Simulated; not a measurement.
CeTaN$_{3}$:
```xyz
5
Lattice="4.0365 0.0000 0.0000 0.0000 4.0365 0.0000 0.0000 0.0000 4.0365" Properties=species:S:1:pos:R:3 pbc="T T T"
Ce     0.0000     0.0000     0.0000
Ta     2.0182     2.0182     2.0182
N      2.0182     2.0182     0.0000
N      2.0182     0.0000     2.0182
N      0.0000     2.0182     2.0182
```

Relaxed with r²SCAN. Special points in fractions of this cell's reciprocal vectors: Γ (0.000, 0.000, 0.000); X (0.000, 0.500, 0.000); M (0.500, 0.500, 0.000); R (0.500, 0.500, 0.500).

Question: List the band energies nearest the Fermi level at these points for r²SCAN with spin–orbit coupling (plane waves, PAW).

Answer: In eV from the Fermi level; about four levels below and three above (degenerate sets whole), none deeper than 8.9 eV; points with the same levels are listed once.

```tsv
k	below	above
Γ	-1.84 -1.84 -1.84 -1.84 -0.14 -0.14	0.22 0.22 0.22 0.22
X	-0.16 -0.16 -0.02 -0.02	0.06 0.06 0.21 0.21
M	-1.84 -1.84 -1.32 -1.32	0.03 0.03 0.05 0.05
R	-0.49 -0.49 -0.49 -0.49	0.20 0.20 0.20 0.20
```

Space group Pm-3m (cubic perovskite). The start of the workflow was typed in or built on a structure type; neither database checked (COD, Materials Project) lists it. Its standing as an ambient phase is unchecked. The cell was relaxed with r²SCAN under the symmetry of its start; its stability against distortions is not shown here. The workflow began spin-polarised and lost its moments. The 4f shell is in the valence. No Hubbard U is applied. A small band overlap can be real or an error of a semilocal functional. The Fermi level of a semimetal is unsure by some 0.05 eV on such meshes.

Potentials: the earlier of the program's two PAW sets. The files were generated under PBE; for other functionals the program regenerates the frozen cores, and for LDA and PBEsol the local potential too.
